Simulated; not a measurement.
A structure of ScF₃ relaxed with PBEsol (plane waves to 420 eV, PAW, scalar-relativistic); single points at other levels follow on the same geometry (PAW; HSE06 at 420 eV on a 6×6×6 k-mesh; no spin-orbit coupling). Space group P6/mmm (No. 191).

Space group P6/mmm (No. 191); a = b = 3.8038 Å, c = 4.0035 Å, α = β = 90.00°, γ = 120.00°

```tsv
atom	site	symmetry	x	y	z
F	1b	6/mmm	0.0000	0.0000	0.5000
F	2c	-6m2	0.3333	0.6667	0.0000
Sc	1a	6/mmm	0.0000	0.0000	0.0000
```

```
level   gap (eV)      kind  conduction minimum
------  --------  --------  ------------------
PBEsol      5.04  indirect                   M
HSE06        [?]         –                 [?]
```

### Question
Complete the blanks.

### Answer

- HSE06, gap (eV): 7.40
- HSE06, conduction minimum: M

HSE06 gaps come from a coarse mesh plus a few chosen points, so they may be too large. No spin polarisation in the result.

The run could not lower the symmetry of its start; a shaken copy of this end point relaxes with PBEsol to P-3m1 (No. 164), 0.044 eV/atom lower.

The first start was generated by placing the elements on the sites of a structure type. A measured structure of ScF3 has the same space group, P6/mmm (No. 191); the sites were not compared with it.
